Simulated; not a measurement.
Level of theory: DFT, PBEsol, scalar-relativistic, no spin polarisation; plane waves to 600 eV with PAW datasets, Γ-centred 10×10×4 mesh, 0.05 eV Gaussian smearing. The datasets are the program's generated set soft_2.

A crystal of composition LaX, relaxed at this level of theory, gives this pattern between 10° and 80°.

Cu Kα1 powder pattern (kinematic, no thermal factors).
```csv
2θ (°),relative intensity
17.91,6
25.92,1
27.46,83
31.68,100
36.28,24
37.78,37
45.71,38
49.47,3
53.38,14
54.16,13
56.69,19
59.71,35
60.75,10
62.40,15
72.19,6
72.86,6
73.51,11
74.80,1
75.67,17
77.02,3
79.23,9
```

Which lattice and cell does the pattern come from?

Hexagonal, space group P6_3/mmc (No. 194), a = 3.966 Å, b = 3.966 Å, c = 9.897 Å, α = 90.00°, β = 90.00°, γ = 120.00°. The line positions fix the lattice at most, not the space group, and lines under 1 % of the strongest aren't listed; this is the group of the computed cell.

A compound LaX has these computed properties.

| Property | Result |
| --- | --- |
| Band gap | zero (metallic) |
| Density of states at the Fermi level | 0.42 states/(eV·atom) |
| f electrons (orthogonalised atomic orbitals) | La 0.18 |
| Formation energy from the elements (0 K, uncorrected) | -0.92 eV/atom |
| Bulk modulus (Birch–Murnaghan) | 46 GPa |
| Pressure derivative B0′ | 4.8 |

Sites: La on 2a, X on 2c.

Which element is X?
A. Bi
B. Fr
C. At

C. X is At, so the compound is LaAt.

This is a trial structure made by placing the elements on a prototype's sites, so it needn't be the stable form.

No spin–orbit coupling, a notable omission for heavy elements. The cutoff lies a little under the one recommended for one of the datasets.

Wall-clock times with 4 atoms in the input, where recorded: PBEsol fixed-volume relaxation (4 runs), 20 to 29 s each; PBEsol single point, 42 s. They ran on 4 threads (processor not recorded). Launch command: `dft run input.yaml --threads 4 --pin off --max-ram 4096MiB --backend cpu --events-out ev --progress --plain --runs-dir out`. Each time covers all that its run computed. The program was a development build.
